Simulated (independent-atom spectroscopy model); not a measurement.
# Angle-resolved photoemission from 12 nm AlN on InP

Model calculation of the angle-resolved photoelectron peak ratio of a uniform film on a substrate, with effective attenuation lengths from TPP-2M inelastic mean free paths (nominal band gaps) corrected for elastic scattering by the single-scattering albedo, Dirac-Hartree-Slater cross sections, magic-angle geometry in the dipole approximation. Angles are from the surface normal. Film AlN (2.87 g/cm³) on InP (4.81 g/cm³), photon energy 1486.7 eV, peaks N 1s (film) and In 3d5/2 (substrate).

Attenuation lengths: 2.35 nm for the film peak in the film, 2.27 nm for the substrate peak in the film and 1.98 nm in the substrate.

The ratio is R = R∞·[1 − exp(−d/(L_f cos θ))]/exp(−d/(L_s cos θ)), with L_f and L_s the first two lengths and R∞ = 0.3462 the ratio of the bulk signals, which holds the third.

```
emission angle (°)  film/substrate ratio
                 0                  67.5
                10                  73.3
                20                  94.9
                30                   153
```
